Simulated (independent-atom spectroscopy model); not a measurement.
**X-ray reflectivity of TiSi₂ / ZnO / SrTiO₃**

Model calculation of the specular X-ray reflectivity by Parratt recursion with Névot-Croce roughness and Henke factors; no beam divergence or background; θ is the grazing angle of incidence, not 2θ. Photon energy 6930.3 eV; layers from the top.

```
 layer  density (g/cm³)  thickness (nm)  roughness of its top (nm)
 TiSi₂             3.71            2.79                       0.83
   ZnO             5.19              28                       0.93
SrTiO₃             5.12       substrate                       0.32
```

(θ (°), log₁₀ R): (0.090, -0.01), (0.130, -0.02), (0.170, -0.02), (0.210, -0.03), (0.250, -0.04), (0.290, -0.05), (0.330, -0.08), (0.370, -0.32), (0.410, -0.98), (0.450, -1.37), (0.490, -1.70), (0.530, -1.88), (0.570, -2.19), (0.610, -2.43), (0.650, -2.55), (0.690, -2.77), (0.730, -3.04), (0.770, -3.14), (0.810, -3.24), (0.850, -3.48), (0.890, -3.64), (0.930, -3.64), (0.970, -3.74), (1.010, -3.95), (1.050, -3.99), (1.090, -3.96), (1.130, -4.07), (1.170, -4.24), (1.210, -4.24), (1.250, -4.22), (1.290, -4.33), (1.330, -4.51), (1.370, -4.51), (1.410, -4.50), (1.450, -4.62), (1.490, -4.81), (1.530, -4.84), (1.570, -4.82), (1.610, -4.94), (1.650, -5.17), (1.690, -5.23), (1.730, -5.19), (1.770, -5.30), (1.810, -5.57), (1.850, -5.68), (1.890, -5.60), (1.930, -5.69), (1.970, -6.02), (2.010, -6.21), (2.050, -6.06)

The reflectivity stays below one half from 0.37° on. Away from its ends the grid shows 6 minima deeper than 0.02 in log₁₀ R, and log₁₀ R is -6.1 at 2.05°.
